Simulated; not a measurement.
Ge:
```xyz
6
Lattice="6.0255 0.0000 0.0000 0.0000 7.4868 0.0000 0.0000 0.0000 29.0000" Properties=species:S:1:pos:R:3 pbc="T T F"
Ge     3.0127     2.6959    15.1863
Ge     3.0127     4.7909    13.8137
Ge     4.8040     1.2136    14.4027
Ge     4.8040     6.2733    14.5973
Ge     1.2214     1.2136    14.4027
Ge     1.2214     6.2733    14.5973
```
Free-standing layer in the xy plane with vacuum along z and no interaction between images.

Relaxed with PBE.

Problem. All from plane-wave PAW PBE, unless another level is named. Give the electronic character.

Solution. metallic.

Problem. What about the work function?

Solution. 4.14 eV.

Space group P2/m. The layer was typed in or built on a layer type; whether it exists free-standing was not checked. The cell was relaxed with PBE under the symmetry of its start; its stability against distortions is not shown here.

Potentials: the later of the program's two PAW sets.
